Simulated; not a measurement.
SnMo₃N (anti-perovskite), relaxed with PBEsol (plane waves, PAW): a = b = c = 4.138 Å, α = β = γ = 90.00°.

```
Property              Result
--------------------  ------
ΔH_f (eV/atom)         -0.19
B₀ by P(V) fit (GPa)     258
```

Task: The same phase is relaxed and computed with PBE in the same code. What are the cell and these values now?

Result: a = b = c = 4.1804 Å, α = β = γ = 90.00°.

* **ΔH_f (eV/atom)**: -0.08
* **B₀ by P(V) fit (GPa)**: 236

Typed or built starts, not in the databases checked: SnMo3N, anti-perovskite. Began spin-polarised and lost the moments: SnMo3N, anti-perovskite with PBEsol; SnMo3N, anti-perovskite with PBE. Unstable at this level: SnMo3N, anti-perovskite with PBEsol. All cells were relaxed under the symmetry of their starts (and spin orders); stability against distortions was not tested throughout. Spin–orbit coupling is left out wherever it is not named.

Potentials: the earlier of the program's two PAW sets. The files were generated under PBE; for other functionals the program regenerates the frozen cores, and for LDA and PBEsol the local potential too.

The program is a plane-wave DFT code.

Formation energies count from the lowest solids of the elements computed at the same level, not from gases.
